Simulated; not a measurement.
**Equation of state of CeC**

Space group Fm-3m (No. 225). a = 5.192 Å, b = 5.192 Å, c = 5.192 Å, α = 90.00°, β = 90.00°, γ = 90.00°
```
atom  site  symmetry       x       y       z
  Ce    4a      m-3m  0.0000  0.0000  0.0000
   C    4b      m-3m  0.5000  0.0000  0.0000
```

The runs use the primitive cell with vectors (0.000, 2.596, 2.596), (2.596, 0.000, 2.596), (2.596, 2.596, 0.000) Å, to which the k mesh refers.

Structure from Materials Project entry mp-22672 (possibly hypothetical), not relaxed further.

Semilocal functionals without a Hubbard term describe localised f shells poorly; where the shell is localised, the real material differs.

Spin–orbit coupling is left out, though it moves levels of the heavy atoms by tenths of an eV or more.

Levels of theory: DFT, PBEsol, all-electron LAPW, scalar-relativistic; DFT, PBEsol, PAW with the program's default frozen-core files, scalar-relativistic.

For LAPW: a Γ-centred 12×12×12 k mesh, Fermi–Dirac smearing of 0.03 eV, basis error target 0.25 meV/atom, no spin polarisation. PAW takes a cutoff of 420 eV at this cell (files made with PBE, cores remade for this functional). The runs share mesh, smearing and spin set-up. Plane-wave (PAW) pressures include the program's estimate of the Pulay term.

The cell above is scaled evenly, with fractional coordinates and shape held.

| V/V(cell) | V (Å³/atom) | P, LAPW (GPa) | P, PAW (GPa) |
| --- | --- | --- | --- |
| 0.9600 | 16.797 | 0.25 | 0.23 |
| 0.9800 | 17.146 | ? | ? |
| 1.0000 | 17.496 | -4.47 | -4.47 |
| 1.0200 | 17.846 | -6.51 | -6.50 |
| 1.0400 | 18.196 | -8.37 | -8.36 |

Q: Fill in the row V/V(cell) = 0.9800.

A: P, LAPW (GPa) = -2.24, P, PAW (GPa) = -2.25.

Q: What do Birch–Murnaghan fits to the pressures give?

A: LAPW: V0 = 16.83 Å³/atom, B0 = 124 GPa, B0′ = 3.7; PAW: V0 = 16.83 Å³/atom, B0 = 123 GPa, B0′ = 3.7.

PAW's V0 lies -0.01 % from the all-electron value and its B0 -0.4 %. Symmetry fixes shape and coordinates here, so this is the relaxed modulus.

Timing: 10 timed runs behind this (inputs of 2 atoms) needed 6.7 to 56 s of wall time each (median 29 s), on one thread (processor not recorded). The program was a development build.
